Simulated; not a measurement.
Relaxing a structure of GeSe

The start is a relaxed GeSe cell shaken by Gaussian noise of σ = 0.08 Å a coordinate. Cell shape, volume and atoms are optimised at zero target pressure with PBE (plane waves to 420 eV, PAW, scalar-relativistic). The first steps use a coarse 2×6×5 k-mesh.

The start:
```
CELL_PARAMETERS angstrom
     11.19561     0.00000     0.00000
      0.00000     3.87741     0.00000
      0.00000     0.00000     4.54067
ATOMIC_POSITIONS crystal
  Ge 0.86090 0.26221 0.14789
  Ge 0.37017 0.25426 0.36067
  Ge 0.12896 0.75898 0.88746
  Ge 0.61639 0.72723 0.61260
  Se 0.13947 0.24031 0.48529
  Se 0.64644 0.28184 0.99787
  Se 0.84801 0.72069 0.49011
  Se 0.36189 0.74179 0.97294
```

### Question
How much energy is released per atom?

### Answer
0.05 eV/atom.

### Question
Does it find its way back to the structure it was made from?

### Answer
It relaxes back to the parent, Pnma (No. 62).

### Question
How do the shortest distances between atoms change?

### Answer
The closest pairs of elements (up to four, under 3.6 Å), start → end: Ge–Se 2.37 → 2.58 Å; Ge–Ge 3.50 → 3.62 Å.

### Question
What band gap does the relaxed structure have at this level?

### Answer
0.94 eV, indirect (valence top at 60 % of the way from Γ to Z, conduction bottom at Γ) (no spin-orbit coupling).

Final values are on a 3×9×7 k-mesh of the relaxed cell. No spin polarisation in the result.

The first start was generated by placing the elements on the sites of a structure type. A measured structure of GeSe has the same space group, Pnma (No. 62); the sites were not compared with it.
